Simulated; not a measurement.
**Be$_{2}$Ag: reading a single point**

```xyz
6
Lattice="0.0192 3.1616 3.2679 3.0928 0.0592 3.2279 3.1746 3.2033 -0.0225" Properties=species:S:1:pos:R:3 pbc="T T T"
Ag    2.9401    0.3151    3.1979
Ag    1.5805    1.6196    1.4725
Be    3.9900    3.8283    4.1474
Be    3.8017    2.5287    2.4510
Be    2.1109    2.4631    4.1350
Be    2.2249    3.5592    2.4701
```

The numbers come from plane-wave PAW DFT: r2SCAN, no spin polarisation, 500 eV, 5×5×5 (shifted by 0, 0, 0.5 steps) k points, fermi-dirac occupations (width 0.1 eV). Nothing was relaxed.

- Electronic structure: It is a metal, with about 0.68 states/eV a cell as the mean within 0.25 eV of the Fermi level.
- Stress: The pressure is 11.3 GPa (compression positive), so with the atoms held at these fractions the cell would first expand; the forces are large, so a full relaxation may end otherwise. The principal stresses 3.1, 9.0, 21.6 GPa differ, so its shape would change too.
- Charges: Bader charges in e: Be +0.71 to +1.29, Ag -1.35 to -0.95. In the mean Be gives up most and Ag takes most. There is one density maximum away from the nuclei.
- Forces: The largest is on Be6: 3.38 eV/Å, components (-0.78, 3.28, -0.23). It makes 136° with the line to a nearest neighbour, Be4 at 1.88 Å, pointing away from it.

Origin: a known structure type with other elements, at an estimated volume, so it need not be a known compound. Caveats: the k mesh is coarse if the cell is a metal; atoms or cell far from equilibrium.

The run behind this (6 atoms in its input) took 2.5 min of wall time on one thread (processor not recorded). The program was a development build.
